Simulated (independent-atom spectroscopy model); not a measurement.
# Microprobe k-ratios of CsAlF₄

Material: CsAlF₄, density 4.111 g/cm³ (from a DFT-relaxed cell). Simulated microprobe data: single-scattering Monte Carlo (8000 tracks, Dirac elastic cross sections, Joy-Luo stopping), k-ratios against notional pure-element standards, absorption on the way out, no fluorescence or Coster-Kronig feeding. H to Be give no line. Absorption of lines under 1 keV comes from tables that are poor there, so their k-ratios are uncertain by tens of per cent; lines near an edge of the matrix are ill-defined too.

Beam 10 keV at normal incidence, take-off angle 52.5°.

```tsv
line	mass share (%)	k-ratio	k / mass fraction	escaping fraction	mean depth (nm)
Cs Lα	56.3	0.466	0.83	0.98	160
Al Kα	11.4	0.0972	0.85	0.71	220
F Kα	32.2	0.212	0.66	0.49	240
```

Run: 0.30 s of CPU time on 1 thread of Intel(R) Xeon(R) Processor @ 2.60GHz (shared host), peak memory 0.87 GiB. The time includes the standards where they had not yet been cached.
